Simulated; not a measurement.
NiC2N2:
```yaml
crystal:
  lattice:
    - [3.36931, -3.41551, 0.00000]
    - [3.36931, 3.41551, 0.00000]
    - [0.00000, 0.00000, 26.00000]
  atoms:
    - { symbol: Ni, position: [0.99920, 0.00080, 0.50000] }
    - { symbol: C, position: [0.37417, 0.99462, 0.50000] }
    - { symbol: N, position: [0.61519, 0.99395, 0.50000] }
    - { symbol: C, position: [0.00538, 0.62583, 0.50000] }
    - { symbol: N, position: [0.00605, 0.38481, 0.50000] }
```
The layer is periodic in x and y and isolated along z.

Relaxed with r²SCAN+D4. Special points in fractions of this cell's reciprocal vectors: Γ (0.000, 0.000, 0.000); X (-0.493, -0.493, 0.000); A1 (0.493, -0.507, 0.000); Y (0.500, -0.500, 0.000).

Question: List the band energies nearest the valence-band maximum at these points for plane-wave PAW r²SCAN+D4.

Answer: In eV from the valence-band maximum; about four levels below and three above (degenerate sets whole), none deeper than 8.9 eV; points with the same levels are listed once.

```
k                    below           above
-  -----------------------  --------------
Γ  -2.41 -1.16 -1.10 -0.06  4.25 5.13 5.96
X   -0.76 -0.11 -0.04 0.00  2.44 2.99 6.07
```

Space group Amm2. The layer was typed in or built on a layer type; whether it exists free-standing was not checked. It is flat by the symmetry kept. The r²SCAN+D4 relaxation kept the symmetry of its start; its stability against distortions is not shown here. The workflow began spin-polarised and lost its moments. The cell computed holds one magnetic atom, so no antiferromagnetic order was within reach.

Potentials: the later of the program's two PAW sets.
